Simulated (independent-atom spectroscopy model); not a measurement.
## Angle-resolved photoemission from 0.41 nm Zr on MgO

Calculated: angle-resolved photoelectron peak ratio of a uniform film on a substrate, with effective attenuation lengths from TPP-2M inelastic mean free paths (nominal band gaps) corrected for elastic scattering by the single-scattering albedo, Dirac-Hartree-Slater cross sections, magic-angle geometry in the dipole approximation. Angles are from the surface normal. Film Zr (5.94 g/cm³) on MgO (3.58 g/cm³), photon energy 1253.6 eV, peaks Zr 3p3/2 (film) and O 1s (substrate).

Attenuation lengths: 1.69 nm for the film peak in the film, 1.38 nm for the substrate peak in the film and 1.59 nm in the substrate.

The ratio is R = R∞·[1 − exp(−d/(L_f cos θ))]/exp(−d/(L_s cos θ)), with L_f and L_s the first two lengths and R∞ = 1.207 the ratio of the bulk signals, which holds the third.

```csv
emission angle (°),film/substrate ratio
0,0.351
10,0.357
20,0.378
30,0.416
40,0.484
45,0.535
50,0.604
55,0.700
```
